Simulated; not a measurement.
Consider the following.

SiBW:
```cif
data_B2Si2W2
_chemical_formula_sum 'Si2 B2 W2'
_space_group_name_H-M_alt 'P 1'
_space_group_IT_number 1
_cell_length_a 6.86501
_cell_length_b 6.86501
_cell_length_c 3.13347
_cell_angle_alpha 90.000
_cell_angle_beta 90.000
_cell_angle_gamma 153.543
loop_
_space_group_symop_operation_xyz
  'x, y, z'
loop_
_atom_site_label
_atom_site_type_symbol
_atom_site_fract_x
_atom_site_fract_y
_atom_site_fract_z
_atom_site_occupancy
Si1 Si 0.70305 0.29695 0.25000 1
Si2 Si 0.29695 0.70305 0.75000 1
B1 B 0.46708 0.53292 0.75000 1
B2 B 0.53292 0.46708 0.25000 1
W1 W 0.10291 0.89709 0.75000 1
W2 W 0.89709 0.10291 0.25000 1
```

This is the r²SCAN-relaxed structure.

Q: All from plane-wave PAW r²SCAN, unless another level is named. Give the electronic character.

A: metallic (no gap).

Q: Next, the density of states at the Fermi level?

A: 0.40 states/eV per atom (mean over ±0.08 eV).

Q: Next, the formation energy from the elements (no fitted shifts)?

A: -0.094 eV/atom.

Space group Cmcm. The start of the workflow was typed in or built on a structure type; neither database checked (COD, Materials Project) lists it. Its standing as an ambient phase is unchecked. The cell was relaxed with r²SCAN under the symmetry of its start; its stability against distortions is not shown here. The run is not spin-polarised. The references are the lowest solids computed at this level, not always the standard phases. Spin–orbit coupling is left out wherever it is not named.

Potentials: the earlier of the program's two PAW sets. The files were generated under PBE; for other functionals the program regenerates the frozen cores, and for LDA and PBEsol the local potential too.
